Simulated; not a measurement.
K2Sn2O3:
```xyz
14
Lattice="-4.1803 4.1803 4.1803 4.1803 -4.1803 4.1803 4.1803 4.1803 -4.1803" Properties=species:S:1:pos:R:3 pbc="T T T"
K      2.0133    -2.0133     2.1670
K      2.1670     2.0133    -2.0133
K      2.0133     2.0133     2.0133
K     -2.0133     2.1670     2.0133
Sn     0.0420     0.0420     0.0420
Sn    -0.0420     4.1382     0.0420
Sn     0.0420    -0.0420     4.1382
Sn     4.1382     0.0420    -0.0420
O     -2.0901     4.0384     4.1803
O      2.0901     0.1418     4.1803
O      4.1803    -2.0901     4.0384
O      4.1803     2.0901     0.1418
O      4.0384     4.1803    -2.0901
O      0.1418     4.1803     2.0901
```

Relaxed with r²SCAN (plane waves, PAW). Indices refer to the conventional cell of I2_13, a = 8.3605 Å, b = 8.3605 Å, c = 8.3605 Å, α = 90.00°, β = 90.00°, γ = 90.00°.

### Question
Simulate the powder diffraction pattern (Cu Kα, λ = 1.54184 Å; lines above 1 %) up to 2θ = 90°.

### Answer
Simulated powder pattern, Cu Kα, λ = 1.54184 Å (kinematic, ideal powder, no thermal factors, no anomalous dispersion; the 30 strongest lines at most, above 1 %, up to 2θ = 90°):

| 2θ (°) | d (Å) | I/Imax (%) | hkl |
|---|---|---|---|
| 14.99 | 5.912 | 5.1 | (110) |
| 21.25 | 4.180 | 39 | (200) |
| 26.11 | 3.413 | 1.6 | (211) |
| 30.24 | 2.956 | 100 | (220) |
| 37.26 | 2.413 | 5.0 | (222) |
| 40.37 | 2.234 | 1.7 | (321)+(312) |
| 43.29 | 2.090 | 26 | (400) |
| 48.71 | 1.869 | 18 | (402)+(420) |
| 53.71 | 1.707 | 37 | (422) |
| 62.88 | 1.478 | 15 | (440) |
| 67.18 | 1.393 | 8.4 | (442)+(600) |
| 69.28 | 1.356 | 1.2 | (532)+(523) |
| 71.35 | 1.322 | 15 | (602)+(620) |
| 75.42 | 1.260 | 2.7 | (622) |
| 79.41 | 1.207 | 4.8 | (444) |
| 83.35 | 1.159 | 3.6 | (640)+(604) |
| 87.27 | 1.117 | 17 | (642)+(624) |

The first step of the workflow began from a Materials Project structure, measured or hypothetical; the Crystallography Open Database copy checked does not list it. COD files the formula under space group No. 166, so this cell is another polymorph or a model. Whether it is the stable phase at ambient conditions was not checked. Symmetry was held in the r²SCAN relaxation; its stability against distortions is not shown here. Spin–orbit coupling is left out wherever it is not named.

Potentials: the later of the program's two PAW sets.
